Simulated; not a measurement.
**Ti₃Pt and its competing phases**

The calculation used an electronic-structure code, DFT PBE, scalar-relativistic, plane waves, PAW. All cells share a 420 eV cutoff and Γ-centred k meshes spaced at most about 0.3 Å⁻¹ (about 0.25 or finer for metals, 2π included). Spin is collinear in cells that carry moments; the others ran without spin or lost their moments.

Energies over the elements count from the elements' standard structures at the same level, with no fitted energy shifts.

All energies are static (0 K, no zero-point motion). Spin–orbit coupling, which can matter for Pt, is left out. Another magnetic order may lie lower.

The competitors are the elements and 5 reference phases of this chemical system (from databases or known types: Ti3Pt, Ti3Pt5, TiPt, TiPt3, TiPt8), relaxed at the same level; other known phases may be missing.

The candidate was reached from: TmMg3 type (P4/mmm).

```
CELL_PARAMETERS angstrom
4.41204 0.00000 0.00000
0.00000 4.41204 0.00000
0.00000 0.00000 3.31344
ATOMIC_POSITIONS crystal
Ti 0.00000 0.00000 0.00000
Ti 0.50000 0.00000 0.50000
Ti 0.00000 0.50000 0.50000
Pt 0.50000 0.50000 0.00000
```

**Question.** Is it stable, and against what?

**Answer.** Not the lowest form: another structure of the same formula lies lower. Its formation energy is -0.511 eV/atom. The lowest competing phase at this composition is this:

```
phase      space group  source  share of atoms  ΔE_f (eV/atom)
Ti3Pt  Pm-3n (No. 223)     COD          1.0000          -0.650
```

The candidate lies 139 meV/atom above this phase. The candidate matches no cell in the subsets of the Crystallography Open Database and the Materials Project at hand. It is metastable at best. Whether it is a true minimum wasn't tested by phonons. It carries parallel moments up to 0.2 μB.
